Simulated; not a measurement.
Ge2BN:
Space group R3m, hexagonal axes (No. 160); a = b = 3.3063 Å, c = 16.3131 Å, α = β = 90.00°, γ = 120.00°

```json
[
 {"atom": "B", "site": "3a", "symmetry": "3m", "x": "0.0000", "y": "0.0000", "z": "0.0140"},
 {"atom": "N", "site": "3a", "symmetry": "3m", "x": "0.0000", "y": "0.0000", "z": "0.1092"},
 {"atom": "Ge", "site": "3a", "symmetry": "3m", "x": "0.0000", "y": "0.0000", "z": "0.4892"},
 {"atom": "Ge", "site": "3a", "symmetry": "3m", "x": "0.0000", "y": "0.0000", "z": "0.6376"}
]
```
(The calculation used a cell of 4 atoms; values per cell refer to that cell.)

Relaxed with LDA.

Which orbitals make up the states near the Fermi level at the LDA level (PAW)?

Within 0.5 eV of the Fermi level: Ge 4p 42 %, B 2p 21 %, N 2p 11 %, N 2s 10 %, Ge 4s 10 %. Projections are on Löwdin-orthogonalised atomic valence shells; empty p or d shells of many metals are not among them.

Tabulate the density of states.

States/eV per cell of 4 atoms, in 0.25 eV bins, energy from the Fermi level.

| E (eV) | total | Ge 4p | N 2p | B 2p |
|---|---|---|---|---|
| -7.85 | 0.89 | 0.20 | 0.37 | 0.09 |
| -7.60 | 0.98 | 0.23 | 0.43 | 0.11 |
| -7.35 | 1.12 | 0.26 | 0.52 | 0.12 |
| -7.10 | 1.28 | 0.33 | 0.61 | 0.12 |
| -6.85 | 1.67 | 0.45 | 0.84 | 0.14 |
| -6.60 | 1.60 | 0.40 | 0.87 | 0.15 |
| -6.35 | 1.46 | 0.37 | 0.83 | 0.15 |
| -6.10 | 1.53 | 0.38 | 0.91 | 0.16 |
| -5.85 | 1.72 | 0.45 | 0.95 | 0.22 |
| -5.60 | 1.46 | 0.43 | 0.69 | 0.24 |
| -5.35 | 1.59 | 0.50 | 0.64 | 0.31 |
| -5.10 | 1.83 | 0.58 | 0.67 | 0.40 |
| -4.85 | 1.73 | 0.56 | 0.59 | 0.35 |
| -4.60 | 1.69 | 0.72 | 0.30 | 0.33 |
| -4.35 | 1.54 | 0.67 | 0.28 | 0.25 |
| -4.10 | 1.13 | 0.48 | 0.22 | 0.20 |
| -3.85 | 0.94 | 0.40 | 0.19 | 0.17 |
| -3.60 | 0.85 | 0.36 | 0.18 | 0.16 |
| -3.35 | 0.80 | 0.34 | 0.17 | 0.15 |
| -3.10 | 0.87 | 0.40 | 0.18 | 0.16 |
| -2.85 | 1.48 | 0.78 | 0.28 | 0.28 |
| -2.60 | 1.43 | 0.76 | 0.25 | 0.30 |
| -2.35 | 1.05 | 0.55 | 0.14 | 0.28 |
| -2.10 | 0.85 | 0.42 | 0.08 | 0.28 |
| -1.85 | 0.83 | 0.39 | 0.06 | 0.31 |
| -1.60 | 0.91 | 0.42 | 0.06 | 0.36 |
| -1.35 | 1.01 | 0.46 | 0.06 | 0.42 |
| -1.10 | 1.02 | 0.45 | 0.06 | 0.42 |
| -0.85 | 0.78 | 0.33 | 0.05 | 0.32 |
| -0.60 | 0.64 | 0.27 | 0.04 | 0.25 |
| -0.35 | 0.88 | 0.37 | 0.08 | 0.25 |
| -0.10 | 0.88 | 0.38 | 0.09 | 0.18 |
| 0.15 | 1.10 | 0.46 | 0.14 | 0.21 |
| 0.40 | 1.36 | 0.57 | 0.19 | 0.23 |
| 0.65 | 1.62 | 0.69 | 0.23 | 0.26 |
| 0.90 | 1.57 | 0.66 | 0.26 | 0.17 |
| 1.15 | 1.50 | 0.62 | 0.30 | 0.09 |
| 1.40 | 1.38 | 0.52 | 0.32 | 0.07 |
| 1.65 | 1.38 | 0.50 | 0.32 | 0.08 |
| 1.90 | 0.97 | 0.38 | 0.21 | 0.07 |
| 2.15 | 1.05 | 0.44 | 0.22 | 0.08 |
| 2.40 | 1.21 | 0.54 | 0.27 | 0.08 |
| 2.65 | 1.26 | 0.54 | 0.31 | 0.08 |
| 2.90 | 1.44 | 0.62 | 0.35 | 0.11 |
| 3.15 | 1.09 | 0.57 | 0.16 | 0.10 |
| 3.40 | 1.30 | 0.64 | 0.12 | 0.13 |
| 3.65 | 1.28 | 0.62 | 0.10 | 0.12 |
| 3.90 | 1.45 | 0.69 | 0.12 | 0.16 |
| 4.15 | 1.72 | 0.96 | 0.15 | 0.20 |
| 4.40 | 2.08 | 1.21 | 0.21 | 0.24 |
| 4.65 | 1.46 | 0.81 | 0.15 | 0.17 |

The start of the workflow was typed in or built on a structure type; neither database checked (COD, Materials Project) lists it. Its standing as an ambient phase is unchecked. The cell was relaxed with LDA under the symmetry of its start; whether a distortion lowers the energy is not shown. Its formation energy is positive at this level, so the cell may be metastable or incomplete. Scalar-relativistic: spin–orbit coupling is off unless named, which matters more the heavier the elements.

Potentials: the earlier of the program's two PAW sets. The files were generated under PBE; for other functionals the program regenerates the frozen cores, and for LDA and PBEsol the local potential too.
